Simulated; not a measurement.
**Two-dimensional Cu, first-principles data**

Cu:
```
Cu
1.0
    2.45174     0.00000     0.00000
   -1.22587     2.12327     0.00000
    0.00000     0.00000    30.00000
Cu
2
Direct
  0.33333   0.66667   0.46531
  0.66667   0.33333   0.53469
```
Free-standing layer in the xy plane with vacuum along z and no interaction between images.

Method: plane-wave PAW r²SCAN+D4. Lattice and atoms are relaxed at this level; other levels are named.

### Structure

```
Property                                     Value
-------------------------------------  -----------
In-plane lattice                       a = 2.452 Å
Distance between the outermost nuclei       2.08 Å
```

### Electronic structure

```
Quantity                 Value
--------------------  --------
Electronic character  metallic
Work function          4.91 eV
```

Space group P-3m1 (a bilayer of close-packed planes, with the atoms of each plane over hollows of the other). The layer was typed in or built on a layer type; whether it exists free-standing was not checked. The cell was relaxed with r²SCAN+D4 under the symmetry of its start; its stability against distortions is not shown here. The run is not spin-polarised. The pairwise dispersion correction was not fitted to metals.

Potentials: the later of the program's two PAW sets.
